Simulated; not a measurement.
Nb₂NO₂:
```yaml
crystal:
  lattice:
    - [2.97536, 0.00000, 0.00000]
    - [-1.48768, 2.57674, 0.00000]
    - [0.00000, 0.00000, 36.00000]
  atoms:
    - { symbol: O, position: [0.00000, 0.00000, 0.42984] }
    - { symbol: Nb, position: [0.66667, 0.33333, 0.46142] }
    - { symbol: N, position: [0.00000, 0.00000, 0.50000] }
    - { symbol: Nb, position: [0.33333, 0.66667, 0.53858] }
    - { symbol: O, position: [0.00000, 0.00000, 0.57016] }
```
The layer is periodic in x and y and isolated along z.

In-plane strain on the r²SCAN+D4-relaxed layer, atoms relaxed; the unnamed program at the r²SCAN+D4 level (PAW). Strained cells keep their symmetry and size, so buckling under compression is not allowed; words on stability below refer to the unstrained layer.

| strain x / y (%) | ΔE (meV/atom) | tension xx (N/m) | tension yy (N/m) | thickness (Å) | work function (eV) |
|---|---|---|---|---|---|
| -4 / -4 | 82.6 | -23.23 | -23.23 | 5.18 | 6.98 |
| -2 / -2 | 19.9 | -10.81 | -10.81 | 5.11 | 6.78 |
| -1 / 0 | 1.2 | -2.88 | -2.28 | 5.07 | 6.61 |
| 0 / 0 | 0.0 | 0.00 | 0.00 | 5.05 | 6.59 |
| 1 / 0 | 1.3 | 3.06 | 1.91 | 5.04 | 6.54 |
| 2 / 2 | 18.6 | 9.35 | 9.35 | 5.00 | 6.42 |
| 4 / 4 | 71.6 | 17.28 | 17.28 | 4.95 | 6.29 |

Space group P-3m1 (M2XT2 MXene (hcp sites)-type). The layer was typed in or built on a layer type; whether it exists free-standing was not checked. The cell was relaxed with r²SCAN+D4 under the symmetry of its start; whether a distortion lowers the energy is not shown. The workflow began spin-polarised and lost its moments.

Potentials: the later of the program's two PAW sets.
